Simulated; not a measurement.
From formation energies to a reaction energy: Zr2ScF3

The calculation used DFT PBE, scalar-relativistic, plane waves, PAW. All cells share a 420 eV cutoff and Γ-centred k meshes spaced about 0.3 Å⁻¹ or finer (0.25 for metals, 2π included). No spin polarisation.

The zero of energy is the elements' standard structures at the same level (F₂ as a molecule); no fitted shifts are applied.

All energies are static (0 K, no zero-point motion). Weakly bound directions are ill-defined at this level, which has no dispersion term (Zr2ScF3 P31m).

A trial structure of Zr2ScF3 (reached from: a cell proposed by chemical analogy; relaxed: space group P31m (No. 157), a = 5.581 Å, c = 8.060 Å) has a formation energy of -2.303 eV/atom. At its composition the lowest mixture among the elements and 5 reference phases computed alike (others may be missing) consists of these:

| phase | source | ΔE_f (eV/atom) |
| --- | --- | --- |
| Zr (solid) | element | -0.001 |
| ScF3 (Pm-3m) | Materials Project | -3.968 |

The lowest database cell of Zr (-0.001) lies slightly below the reference, hence the non-zero entry.

Q: Write the balanced decomposition and find its energy per atom, per formula unit and per mole of formula units.

A: Balancing Zr, Sc and F gives Zr2ScF3 → 2 Zr + ScF3. The left side holds 6 atoms, and the products take 2/6 (Zr) and 4/6 (ScF3) of them. The mixture therefore lies at 2/6 × (-0.001) + 4/6 × (-3.968) = -2.646 eV/atom. The reaction energy is -2.646 − (-2.303) = -0.343 eV/atom. Times 6 atoms that is -2.058 eV per Zr2ScF3, and times 96.485 it is -199 kJ per mole of Zr2ScF3. Decomposition is downhill, so the trial structure is unstable against this mixture.
